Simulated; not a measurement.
Cr2HgO4 (spinel, Fd-3m) under volume change, PBEsol in a plane-wave PAW code, shape and atoms relaxed at each volume.

| V (Å³/atom) | E − E(relaxed) (meV/atom) | P (GPa) |
|---|---|---|
| 10.502 | 61.9 | 20.87 |
| 10.848 | 25.9 | 12.70 |
| 11.194 | 6.1 | 5.80 |
| 11.540 | 0.0 | -0.01 |
| 11.887 | 5.5 | -4.90 |
| 12.233 | 20.6 | -9.02 |
| 12.579 | 44.0 | -12.49 |

**Question.** What does a third-order Birch–Murnaghan fit give for V₀, B₀ and B′?

**Answer.** V₀ = 11.54 Å³/atom, B₀ = 177 GPa, B′ = 4.7.

The first step of the workflow began from a Materials Project structure, measured or hypothetical; the Crystallography Open Database files this formula in space group No. 227, but the cells were not matched. Whether it is the stable phase at ambient conditions was not checked. The cell was relaxed with PBEsol under the symmetry of its start; its stability against distortions is not shown here. Magnetic state: ferromagnetic, chosen from 2 collinear starts compared on coarse meshes (ties went to the first, and starts can fall back to one state), not a proven ground state. No Hubbard U is applied. Scalar-relativistic: spin–orbit coupling is off unless named, which matters more the heavier the elements.

Potentials: the later of the program's two PAW sets.
